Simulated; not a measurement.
**CsGa7: reading a single point**

```xyz
16
Lattice="6.7822 -0.0304 0.0127 -3.4174 5.9127 0.0224 -3.3816 2.0288 9.8109" Properties=species:S:1:pos:R:3 pbc="T T T"
Cs   -3.5433    5.8917    5.7765
Cs    3.4249    1.9735    4.1665
Ga   -4.7600    6.6787    9.4086
Ga   -3.3019    4.1924    9.1767
Ga   -2.1241    6.5035    9.7237
Ga    4.9755    1.3699    0.4328
Ga    2.1370    1.0000    0.7055
Ga    3.3702    3.4516    0.5246
Ga   -0.2899    3.9923    3.9611
Ga   -0.1153    3.8852    6.4468
Ga   -1.7611    4.9471    2.0993
Ga    0.0285    1.8668    2.1983
Ga    1.6227    4.6985    2.2056
Ga    2.0345    2.8521    7.5407
Ga   -2.1597    2.9361    7.6124
Ga    0.0358    5.9850    7.5486
```

The numbers come from plane-wave PAW DFT: r2SCAN, no spin polarisation, 500 eV, 3×3×2 (shifted by 0.5, 0, 0 steps) k points, fermi-dirac occupations (width 0.1 eV). Nothing was relaxed.

Charges: Bader charges in e: Cs +0.71, Ga -0.15 to -0.04. In the mean Cs gives up most and Ga takes most.
Electronic structure: It is a metal on this mesh, though the bands barely overlap, with about 3.6 states/eV a cell as the mean within 0.25 eV of the Fermi level, mostly Ga p (74 %) and Ga s (22 %).
Forces: The largest is on Ga5: 2.30 eV/Å, components (-0.64, 0.63, -2.12). It makes 157° with the line to a nearest neighbour, Ga13 at 2.33 Å, pointing away from it.
Stress: The pressure is 0.2 GPa (compression positive), so with the atoms held at these fractions the cell is close to zero pressure; the forces are large, so a full relaxation may end otherwise. The principal stresses -0.7, -0.3, 1.7 GPa differ, so its shape would change too.

Origin: a known structure type with other elements, at an estimated volume, so it need not be a known compound. Caveats: the k mesh is coarse if the cell is a metal; atoms or cell far from equilibrium.

The run behind this (16 atoms in its input) took 5.4 min on one thread (processor not recorded). The program was a development build.
